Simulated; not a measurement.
Question: CoF$_{2}$ (rutile, P4_2/mnm) is relaxed with DFT-r²SCAN with PAW potentials. What lattice parameters of the conventional cell result?

Answer: a = 4.663 Å, c = 3.185 Å.

These are the values of the symmetrised cell.

Question: Give the free coordinates with the occupied sites.

Answer: In one choice of origin and axes:

```csv
atom,site,symmetry,x,y,z
Co,2a,m.mm,0.0000,0.0000,0.0000
F,4f,m.2m,0.3039,0.3039,0.0000
```

Question: Is it a metal or does it have a gap at this level?

Answer: A gap of 1.75 eV, indirect.

The workflow started from a Materials Project entry (that database holds measured and hypothetical structures alike); the Crystallography Open Database files this formula in space group No. 136, but the cells were not matched. Its standing as an ambient phase is unchecked. The r²SCAN relaxation kept the symmetry of its start, as lowered by the spin order; whether a distortion lowers the energy is not shown. Magnetic state: antiferromagnetic, chosen from 2 collinear starts compared on coarse meshes (ties went to the first, and starts can fall back to one state), not a proven ground state. Other orbital occupations within this spin state were not tried. No Hubbard U is applied.

Potentials: the later of the program's two PAW sets.
